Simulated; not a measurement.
# Two states of MnS

```
CELL_PARAMETERS angstrom
0.00000 2.65892 2.65892
2.65892 0.00000 2.65892
2.65892 2.65892 0.00000
ATOMIC_POSITIONS crystal
Mn 0.00000 0.00000 0.00000
S 0.50000 0.50000 0.50000
```

Single point with PBE. Cutoff 420 eV, PAW datasets, 6×6×6 Γ-centred k mesh, gaussian filling (width 0.0155 eV).

State A: no moments (no spin polarisation). State B: Mn1 up (collinear spin).

Question: Which state is lower, and how do they differ?

Answer: State B is lower by 1232.2 meV an atom at zero smearing.

| state | free energy (meV/atom) | largest moment in a small sphere (μB) | net moment (μB/cell) | gap on mesh (eV) | pressure (GPa) | largest force (eV/Å) |
| --- | --- | --- | --- | --- | --- | --- |
| A | 1231.9 | 0.00 | 0.00 | metal | -24.3 | 0.00 |
| B | 0.0 | 4.26 | 4.71 | metal | -7.1 | 0.00 |

Origin: a known structure type with other elements, at an estimated volume, so it need not be a known compound. Caveats: semilocal functionals often miss the gap of such magnets; the k mesh is coarse if the cell is a metal; odd electron count without spin polarisation, so a magnetic state may lie lower; atoms or cell far from equilibrium.

Cost: of two timed runs behind this (inputs of 2 atoms), the shorter needed 13 s of wall time and the longer 17 s, on one thread (processor not recorded). The program was a development build.
